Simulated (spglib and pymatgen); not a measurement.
```cif
data_Bi4Li12
_chemical_formula_sum 'Li12 Bi4'
_space_group_name_H-M_alt 'Fm-3m'
_space_group_IT_number 225
_space_group_name_Hall '-F 4 2 3'
_cell_length_a 6.69099
_cell_length_b 6.69099
_cell_length_c 6.69099
_cell_angle_alpha 90.000
_cell_angle_beta 90.000
_cell_angle_gamma 90.000
loop_
_atom_site_label
_atom_site_type_symbol
_atom_site_symmetry_multiplicity
_atom_site_Wyckoff_symbol
_atom_site_fract_x
_atom_site_fract_y
_atom_site_fract_z
_atom_site_occupancy
Li1 Li 8 c 0.25000 0.25000 0.25000 1
Li2 Li 4 b 0.50000 0.50000 0.50000 1
Bi1 Bi 4 a 0.00000 0.00000 0.00000 1
```

**Question.** Which lines does a powder of this crystal give with Cu Kα1 radiation (λ = 1.54056 Å)?

**Answer.** Simulated powder pattern, Cu Kα1, λ = 1.54056 Å (kinematic, ideal powder, no thermal factors, no anomalous dispersion; the 30 strongest lines at most, above 1 %, up to 2θ = 90°):

```csv
2θ (°),d (Å),I/Imax (%),hkl
23.00,3.863,100,(111)
26.62,3.345,53,(200)
38.01,2.366,52,(220)
44.89,2.017,54,(311)
47.01,1.932,16,(222)
54.84,1.673,9.2,(400)
60.24,1.535,23,(331)
61.97,1.496,21,(420)
68.66,1.366,19,(422)
73.48,1.288,18,(511)+(333)
81.27,1.183,6.1,(440)
85.85,1.131,18,(531)
87.38,1.115,11,(442)+(600)
```

Coordinates from mp-23222 of the Materials Project (computed, not measured). Analysis: spglib and pymatgen, 0.01 Å.
